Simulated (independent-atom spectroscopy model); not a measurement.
# X-ray reflectivity of Si / MoSe₂ / NbN / Al₂O₃

Calculated: specular X-ray reflectivity by Parratt recursion with Névot-Croce roughness and Henke factors; no beam divergence or background; θ is the grazing angle of incidence, not 2θ. Photon energy 8047.8 eV; layers from the top.

```csv
layer,density (g/cm³),thickness (nm),roughness of its top (nm)
Si,2.27,45.7,0.32
MoSe₂,6.4,18.2,0.92
NbN,8.16,1.59,0.25
Al₂O₃,3.95,substrate,0.53
```

| θ (°) | log₁₀ R |
| --- | --- |
| 0.06 | -0.01 |
| 0.07 | -0.01 |
| 0.08 | -0.01 |
| 0.09 | -0.01 |
| 0.1 | -0.01 |
| 0.11 | -0.01 |
| 0.12 | -0.01 |
| 0.13 | -0.01 |
| 0.14 | -0.02 |
| 0.15 | -0.02 |
| 0.16 | -0.02 |
| 0.17 | -0.02 |
| 0.18 | -0.03 |
| 0.19 | -0.03 |
| 0.2 | -0.04 |
| 0.21 | -0.06 |
| 0.22 | -0.10 |
| 0.23 | -0.36 |
| 0.24 | -0.53 |
| 0.25 | -0.16 |
| 0.26 | -0.18 |
| 0.27 | -0.32 |
| 0.28 | -0.42 |
| 0.29 | -0.25 |
| 0.3 | -0.19 |
| 0.31 | -0.21 |
| 0.32 | -0.30 |
| 0.33 | -0.46 |
| 0.34 | -0.52 |
| 0.35 | -0.49 |
| 0.36 | -0.55 |
| 0.37 | -0.78 |
| 0.38 | -1.27 |
| 0.39 | -2.14 |
| 0.4 | -2.77 |
| 0.41 | -3.11 |
| 0.42 | -2.12 |
| 0.43 | -1.52 |
| 0.44 | -1.26 |
| 0.45 | -1.20 |

The reflectivity stays below one half from 0.32° on. Away from its ends the grid shows 4 minima deeper than 0.02 in log₁₀ R, and log₁₀ R is -1.2 at 0.45°.
